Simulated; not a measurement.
Calculated quadrupolar parameters for Ba₂SiTe₄

The cell is a Materials Project structure (computed, not necessarily an observed phase), taken as it stands.

```cif
data_Ba2SiTe4
_symmetry_space_group_name_H-M 'P2_1/m'
_symmetry_Int_Tables_number 11
_cell_length_a 7.6100
_cell_length_b 7.7045
_cell_length_c 9.7189
_cell_angle_alpha 90.000
_cell_angle_beta 108.644
_cell_angle_gamma 90.000
loop_
_atom_site_label
_atom_site_type_symbol
_atom_site_symmetry_multiplicity
_atom_site_Wyckoff_symbol
_atom_site_fract_x
_atom_site_fract_y
_atom_site_fract_z
Ba1 Ba 2 e 0.2762 0.2500 0.0741
Ba3 Ba 2 e 0.2200 0.2500 0.5506
Si Si 2 e 0.7905 0.2500 0.7075
Te7 Te 4 f 0.0057 0.9952 0.7687
Te9 Te 2 e 0.3738 0.7500 0.5620
Te11 Te 2 e 0.4060 0.7500 0.1271
```

One atom of each set is listed.

All values are calculated (DFT, r2SCAN, plane waves and PAW, scalar-relativistic, 500 eV cutoff, Γ-centred 4×4×3 k-points, Fermi–Dirac smearing 0.02 eV), not measured.

C_Q = eQV_zz/h, which is 24.18 MHz for Q = 1 b and V_zz = 10²¹ V/m²; η = (V_xx − V_yy)/V_zz.

¹³⁷Ba: I = 3/2, Q = 236.0 mb. Nuclear quadrupole moments: year-2017 set (Pyykkö).

| site | atoms | first shell | V_zz (10²¹ V/m²) | η | C_Q (MHz) |
| --- | --- | --- | --- | --- | --- |
| Ba1 | 2 | 6 Te at 3.55–3.68 Å; also 2 Te at 3.97 Å | 3.46 | 0.34 | 19.7 |
| Ba3 | 2 | 6 Te at 3.49–3.64 Å; also 2 Te at 4.02 Å | -5.21 | 0.29 | -29.7 |
| Si | 2 | 4 Te at 2.50–2.52 Å | -0.74 | 0.88 | – |
| Te7 | 4 | 1 Si at 2.50 Å | 43.7 | 0.04 | – |
| Te9 | 2 | 1 Si at 2.52 Å | 46.6 | 0.12 | – |
| Te11 | 2 | 1 Si at 2.52 Å | 45.0 | 0.18 | – |

At Te7, Te9 and Te11 V_zz points along its bond to Si (within 6°) in each case.

Si, Te have no stable isotope with a ground-state quadrupole moment in the table, so no C_Q is given.

Without spin–orbit coupling the gradients at and beside Te can be off by some per cent, at some sites by more.

The run took 3.6 min of wall time (3.6 min of CPU time) and 2.1 GiB at its peak, on 1 thread of Arm Neoverse V2 (aarch64; 8 cores open to the job, memory cap 2.5 GiB, no GPU), a shared host with a load of 0.4 a core.
